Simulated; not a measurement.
In plane-wave PAW r²SCAN, Hf₂Si in the tetragonal phase (I4/mcm; Hf on 8h, Si on 4a) relaxes to a = 6.559 Å, c = 5.168 Å. Its formation energy from the elements is -0.79 eV/atom, with no fitted shifts.

Electronic character: metallic (no gap).

The bulk modulus is 147 GPa.

The first step of the workflow began from a Materials Project structure, measured or hypothetical; the Crystallography Open Database copy checked does not list it. Whether it is the stable phase at ambient conditions was not checked. Symmetry was held in the r²SCAN relaxation; its stability against distortions is not shown here. No spin polarisation was allowed. The references are the lowest solids computed at this level, not always the standard phases. Scalar-relativistic: spin–orbit coupling is off unless named, which matters more the heavier the elements.

Potentials: the later of the program's two PAW sets.
